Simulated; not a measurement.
# TiGeSe4: competing structures

Level of theory: DFT PBE, scalar-relativistic, plane waves, PAW. Settings: cutoff 420 eV, Γ-centred meshes spaced at most about 0.3 Å⁻¹, and about 0.25 Å⁻¹ or finer for metals (2π included), Gaussian smearing. Spin is collinear in cells that carry moments; the others ran without spin or lost their moments.

The zero of energy is the elements' standard structures at the same level; no fitted shifts are applied.

All energies are static (0 K, no zero-point motion). Only the structures computed here compete, so a lower one can exist. Weakly bound directions are ill-defined at this level, which has no dispersion term (P-3m1, P4/mmm), and this can change margins and order among such cells. The reference form of Se is held partly by dispersion forces, which this level lacks. Another magnetic order may lie lower.

Invented guesses were relaxed alike, and ends that match in structure, energy and magnetic state were merged. ΔE counts from the first row. Coordination counts Se atoms around Ge and Ti (those within 1.25 times the shortest such distance or 1.15 times the sum of covalent radii; the shortest distance is added where it is long for a bond). The ends were matched against large subsets of the Crystallography Open Database and the Materials Project, so a missing match doesn't prove that a structure is unreported.

```json
{"#": "1", "reached from": "TaTiTe4 type (P-3m1)", "type and space group": "P-3m1 (No. 164)", "atoms": "6", "Å³/atom": "25.2", "coordination": "Ti 6, Ge 6", "ΔE (meV/atom)": "0", "gap on mesh (eV)": "0.00", "moments": "none", "in databases": "no match"}
{"#": "2", "reached from": "Ti4CuAg type (P4/mmm)", "type and space group": "P4/mmm (No. 123)", "atoms": "6", "Å³/atom": "23.9", "coordination": "Ti 8, Ge 8 from 2.9 Å", "ΔE (meV/atom)": "375", "gap on mesh (eV)": "0.00", "moments": "none", "in databases": "no match"}
{"#": "3", "reached from": "TiNbB4 type (P6/mmm)", "type and space group": "P6/mmm (No. 191)", "atoms": "6", "Å³/atom": "20.1", "coordination": "Ti 12, Ge 12 from 3.2 Å", "ΔE (meV/atom)": "781", "gap on mesh (eV)": "0.00", "moments": "none", "in databases": "no match"}
{"#": "4", "reached from": "CeYMg4 type (F-43m)", "type and space group": "F-43m (No. 216)", "atoms": "6", "Å³/atom": "21.3", "coordination": "Ti 12 from 3.3 Å, Ge 12 from 3.3 Å", "ΔE (meV/atom)": "1248", "gap on mesh (eV)": "0.00", "moments": "parallel, 1.4 μB", "in databases": "no match"}
```

The lowest: Space group P-3m1 (No. 164), trigonal, a = 3.592 Å, c = 13.544 Å. Ti has 6 Se at 2.57 Å; around Ge lie 6 Se at 2.57 Å; Se on its first site has 3 Ti at 2.57 Å; Se on its second site is surrounded by 3 Ge at 2.57 Å. Its energy over the elements is −0.63 eV/atom. Whether it is stable depends on the other phases of the system, which aren't compared here. An observed structure of this formula, if there is one, may be missing.

```xyz
6
Lattice="3.5921 0.0000 0.0000 -1.7960 3.1108 0.0000 0.0000 0.0000 13.5435" Properties=species:S:1:pos:R:3 pbc="T T T"
Ti    0.0000    0.0000    0.0000
Ge    0.0000    0.0000    6.7718
Se    1.7960    1.0369   12.0178
Se    1.7960    1.0369    5.2458
Se    0.0000    2.0739    8.2977
Se    0.0000    2.0739    1.5257
```

The second: Space group P4/mmm (No. 123), tetragonal, a = 3.158 Å, c = 14.384 Å. Ti is surrounded by 8 Se at 2.72 Å and 4 Ti at 3.16 Å; around Ge lie 8 Se at 2.89 Å and 4 Ge at 3.16 Å; around Se on its first site lie 4 Ge at 2.89 Å, 4 Se at 3.16 Å and 1 Se at 3.67 Å; Se on its second site has 4 Ti at 2.72 Å and 5 Se at 3.12–3.16 Å. Counting Se atoms around Ge and Ti, the first has Ti 6, Ge 6 and the second has Ti 8, Ge 8 from 2.9 Å. Shaken at random and relaxed again, row 1 came back. Cells without such a test can be saddle points.

```cif
data_structure
_symmetry_space_group_name_H-M 'P4/mmm'
_symmetry_Int_Tables_number 123
_cell_length_a 3.1576
_cell_length_b 3.1576
_cell_length_c 14.3840
_cell_angle_alpha 90.000
_cell_angle_beta 90.000
_cell_angle_gamma 90.000
_cell_volume 143.41
loop_
_atom_site_label
_atom_site_type_symbol
_atom_site_symmetry_multiplicity
_atom_site_Wyckoff_symbol
_atom_site_fract_x
_atom_site_fract_y
_atom_site_fract_z
_atom_site_occupancy
Ti1 Ti 1 d 0.50000 0.50000 0.50000 1
Ge1 Ge 1 a 0.00000 0.00000 0.00000 1
Se1 Se 2 h 0.50000 0.50000 0.12762 1
Se2 Se 2 g 0.00000 0.00000 0.60854 1
```

Some structure types and database cells were kept out of the candidates from the start, so a known form may be missing.
